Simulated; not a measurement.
# Trial structures of TiTl2F6

TiTl2F6 was placed in 4 structures, taken from a database of computed structures, borrowed from other compounds or built from prototypes, and relaxed with PBEsol and then r2SCAN+rVV10, symmetry kept. Energies are static, from a final single point; gaps are the least over its mesh and special points. Computed values for non-magnetic cells; some structures come from databases, others from prototypes and may be hypothetical.

```
                        start  ends in  volume (Å³/atom)  energy, r2SCAN+rVV10 (meV/atom)  gap, r2SCAN+rVV10 (eV)  shaken (PBEsol)
database cell P-3m1 (9 atoms)    P-3m1             15.58                                0                    3.91       not tested
        NdCr2B6 type (No. 71)     Immm             16.29                              934                   metal       not tested
       CaAs2O6 type (No. 162)    P-31m             18.01                               67                    3.29       not tested
       EuMg2H6 type (No. 123)   P4/mmm             15.25                              842                   metal       not tested
```
Energies count from the lowest cell; the last column tells what a randomly displaced small cell does when relaxed without symmetry, which tests only the distortions that fit it.

Of the symmetric cells the lowest is the one started from database cell P-3m1 (9 atoms), which ends in P-3m1 (No. 164), 67 meV an atom below the next (CaAs2O6 type (No. 162)). Other structures, not tried here, could lie lower.

The cells in order of energy (the first three):
- database cell P-3m1 (9 atoms): P-3m1, 15.58 Å³ an atom. 
- CaAs2O6 type (No. 162): P-31m, 18.01 Å³ an atom. Ti is surrounded by 6 F at 1.88 Å; Tl is surrounded by 6 F at 2.74 Å; F is surrounded by 1 Ti at 1.88 Å and 2 Tl at 2.74 Å.
- EuMg2H6 type (No. 123): P4/mmm, 15.25 Å³ an atom. Ti has 12 F at 2.21–2.44 Å; Tl has 5 F at 2.34–2.69 Å; F has 2 Ti at 2.21 Å and 2 Tl at 2.69 Å; F has 4 Ti at 2.44 Å; F has 2 Tl at 2.34 Å.

The lowest symmetric cell:
```
Ti Tl F
1.0
     5.87297    0.00000    0.00000
    -2.93648    5.08614    0.00000
     0.00000    0.00000    4.69351
Ti Tl F
1 2 6
Direct
  0.00000 0.00000 0.00000
  0.66667 0.33333 0.30769
  0.33333 0.66667 0.69231
  0.84725 0.15275 0.77648
  0.84725 0.69449 0.77648
  0.30551 0.15275 0.77648
  0.15275 0.84725 0.22352
  0.15275 0.30551 0.22352
  0.69449 0.84725 0.22352
```

No spin-orbit coupling is included; it can move band edges with weight on the heavy atoms by tenths of an eV.

Wall times with 9 atoms in the input: r2SCAN+rVV10 single point (4 runs), 10 to 54 s each; r2SCAN+rVV10 relaxation (4 runs), 37 s to 3.2 min each; PBEsol relaxation (4 runs), 19 s to 3.5 min each. They ran on 4 threads of various AMD EPYC and Arm Neoverse processors. Launch command: `dft run input.yaml --threads 4 --pin off --max-ram 4608MiB --backend cpu --events-out ev --progress --plain --runs-dir out`. This isn't a like-for-like benchmark. The hosts were shared, and the program was a development build.
